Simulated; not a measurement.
SnAu₅:
```yaml
crystal:
  lattice:
    - [2.54671, 1.47035, 4.77328]
    - [-2.54671, 1.47035, 4.77328]
    - [0.00000, -2.94069, 4.77328]
  atoms:
    - { symbol: Sn, position: [0.00000, 0.00000, 0.00000] }
    - { symbol: Au, position: [0.67041, 0.67041, 0.67041] }
    - { symbol: Au, position: [0.32959, 0.32959, 0.32959] }
    - { symbol: Au, position: [0.50000, 0.17282, 0.82718] }
    - { symbol: Au, position: [0.82718, 0.50000, 0.17282] }
    - { symbol: Au, position: [0.17282, 0.82718, 0.50000] }
```

Relaxed with PBEsol. Special points in fractions of this cell's reciprocal vectors: Γ (0.000, 0.000, 0.000); T (0.500, 0.500, 0.500); H2 (0.770, 0.230, 0.500); H0 (0.500, -0.230, 0.230); L (0.500, 0.000, 0.000); S0 (0.365, -0.365, 0.000); S2 (0.635, 0.000, 0.365); F (0.500, 0.000, 0.500).

Q: List the band energies nearest the Fermi level at these points for DFT-PBEsol with PAW potentials.

A: In eV from the Fermi level; about four levels below and three above (degenerate sets whole), none deeper than 8.9 eV; points with the same levels are listed once.

```csv
k,below,above
Γ,-2.59 -2.59 -2.26 -0.70,1.24 1.24 1.70
T,-2.83 -2.83 -2.70 -0.84,0.91 0.91 1.39
H2,-2.54 -2.46 -2.40 -2.32,0.59 0.96 2.81
L,-2.17 -1.78 -0.83 -0.62,0.60 1.36 2.66
S0,-2.64 -2.58 -1.57 -1.12,2.11 2.94 3.30
F,-1.66 -1.45 -1.20 -0.22,4.13 4.58 5.10
```

Space group R32. The first step of the workflow began from a Materials Project structure, measured or hypothetical; the Crystallography Open Database files this formula in space group No. 155, but the cells were not matched. Its standing as an ambient phase is unchecked. The cell was relaxed with PBEsol under the symmetry of its start; its stability against distortions is not shown here. Scalar-relativistic: spin–orbit coupling is off unless named, which matters more the heavier the elements.

Potentials: the later of the program's two PAW sets.
